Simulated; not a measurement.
Q: Each is relaxed and computed with PBEsol in a plane-wave PAW code. Which is the only metal?
A) CaTiO3, R3c (Ca on 6a, Ti on 6a, O on 18b)
B) SiC, Pnma (Si on 4c, C on 4c)
C) TiC, CsCl type
D) NaCl, CsCl type

A: C, TiC, CsCl type. TiC: metal; CaTiO3: gap 2.85 eV (indirect); NaCl: gap 4.00 eV (indirect); SiC: gap 2.49 eV (indirect). Constructed cells (a structure type filled with these elements, in neither database checked): TiC, CsCl type. Typed or built starts, not in the databases checked: CaTiO3, R3c (Ca on 6a, Ti on 6a, O on 18b); SiC, Pnma (Si on 4c, C on 4c). Not the usual ambient phase: CaTiO3, R3c (Ca on 6a, Ti on 6a, O on 18b); TiC, CsCl type; NaCl, CsCl type; SiC, Pnma (Si on 4c, C on 4c). Began spin-polarised and lost the moments: CaTiO3, R3c (Ca on 6a, Ti on 6a, O on 18b). Unstable at this level: TiC, CsCl type; NaCl, CsCl type. All cells were relaxed under the symmetry of their starts (and spin orders); stability against distortions was not tested throughout. Rows with no word on spin ran without spin polarisation.

Potentials: the later of the program's two PAW sets.
